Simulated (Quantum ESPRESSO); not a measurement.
ZrZnF$_{6}$, space group Fm-3m (No. 225):

```xyz
8
Lattice="0.0000 4.0289 4.0289 4.0289 0.0000 4.0289 4.0289 4.0289 0.0000" Properties=species:S:1:pos:R:3 pbc="T T T"
Zr     0.0000     0.0000     0.0000
Zn     4.0289     4.0289     4.0289
F      2.0533     4.0289     4.0289
F      6.0045     4.0289     4.0289
F      4.0289     2.0533     4.0289
F      4.0289     6.0045     4.0289
F      4.0289     4.0289     2.0533
F      4.0289     4.0289     6.0045
```
The cell was made here from a computed Materials Project entry: F3 and its equivalents moved by 0.04 Å along (1.00, 0.00, 0.00), space group kept. The parent is ZrZnF6 in Fm-3m; whether this form has been observed was not checked. Stability against distortions was not tested. The run has no spin polarisation.

```
site  Wyckoff letter  site symmetry
----  --------------  -------------
Zr                 a           m-3m
Zn                 b           m-3m
F                  e            4mm
```

Cores are frozen. Against all-electron runs on small test molecules, this scheme's |Vzz| missed by −6 to +4 % (−29 % in KF) on F.

Problem. Where does symmetry force the field gradient to vanish or to be axial, and what does a PBE PAW density (pw.x of a modified build of Quantum ESPRESSO, JTH datasets) with the all-electron reconstruction of Petrilli and co-workers give?

Solution. 
```
site                                by symmetry  Vzz (a.u.)   η_Q
----  -----------------------------------------  ----------  ----
Zr                        vanishes (cubic site)           0     –
Zn                        vanishes (cubic site)           0     –
F     axial, η = 0 (an axis of order 3 or more)       0.876  0.00
```
